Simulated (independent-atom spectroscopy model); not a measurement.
**X-ray reflectivity of Ir / InSb / Si**

Calculated: specular X-ray reflectivity by Parratt recursion with Névot-Croce roughness and Henke factors; no beam divergence or background; θ is the grazing angle of incidence, not 2θ. Photon energy 8047.8 eV; layers from the top.

| layer | density (g/cm³) | thickness (nm) | roughness of its top (nm) |
| --- | --- | --- | --- |
| Ir | 19.18 | 5.94 | 0.29 |
| InSb | 5.38 | 7.59 | 0.83 |
| Si | 2.33 | substrate | 0.63 |

(θ (°), log₁₀ R): (0.100, -0.02), (0.150, -0.02), (0.200, -0.03), (0.250, -0.05), (0.300, -0.06), (0.350, -0.09), (0.400, -0.14), (0.450, -0.21), (0.500, -0.30), (0.550, -0.40), (0.600, -0.53), (0.650, -0.69), (0.700, -0.93), (0.750, -1.26), (0.800, -1.66), (0.850, -2.04), (0.900, -2.26), (0.950, -2.36), (1.000, -2.40), (1.050, -2.37), (1.100, -2.30), (1.150, -2.26), (1.200, -2.28), (1.250, -2.37), (1.300, -2.53), (1.350, -2.72), (1.400, -2.89), (1.450, -3.02), (1.500, -3.10), (1.550, -3.19), (1.600, -3.30), (1.650, -3.39), (1.700, -3.41), (1.750, -3.39), (1.800, -3.38), (1.850, -3.41), (1.900, -3.48), (1.950, -3.58), (2.000, -3.67), (2.050, -3.74), (2.100, -3.79), (2.150, -3.85), (2.200, -3.92), (2.250, -4.00), (2.300, -4.08), (2.350, -4.13), (2.400, -4.16), (2.450, -4.19), (2.500, -4.23), (2.550, -4.29)

The reflectivity stays below one half from 0.55° on. Away from its ends the grid shows 2 minima deeper than 0.02 in log₁₀ R, and log₁₀ R is -4.3 at 2.55°.
